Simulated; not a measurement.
# SnO₂ and its competing phases

Theory: DFT PBE, scalar-relativistic, plane waves, PAW. All cells share a 420 eV cutoff and Γ-centred k meshes spaced at most about 0.3 Å⁻¹ (about 0.25 or finer for metals, 2π included). No spin polarisation.

The zero of energy is the elements' standard structures at the same level (O₂ as a molecule); no fitted shifts are applied. The references include grey tin.

These are static total energies at zero pressure.

The competitors are the elements and 5 reference phases of this chemical system (from databases or known types: Sn2O, Sn3O, Sn3O4, SnO, SnO2), relaxed at the same level; other known phases may be missing.

The candidate was reached from: random cell.

```
CELL_PARAMETERS angstrom
3.56233 0.00000 0.00000
0.00000 3.56233 0.00000
0.00000 0.00000 2.85401
ATOMIC_POSITIONS crystal
Sn 0.00000 0.00000 0.50000
O 0.50000 0.00000 0.00000
O 0.00000 0.50000 0.00000
```

**Question.** Is it stable, and against what?

**Answer.** Not the lowest form: another structure of the same formula lies lower. Its formation energy is -0.686 eV/atom. The lowest competing phase at this composition is this:

| phase | space group | source | share of atoms | ΔE_f (eV/atom) |
| --- | --- | --- | --- | --- |
| SnO2 | P4_2/mnm (No. 136) | Materials Project | 1.0000 | -1.612 |

The candidate lies 0.93 eV/atom above this phase. The candidate matches no cell in the subsets of the Crystallography Open Database and the Materials Project at hand. The margin is far too high for a likely synthesis.
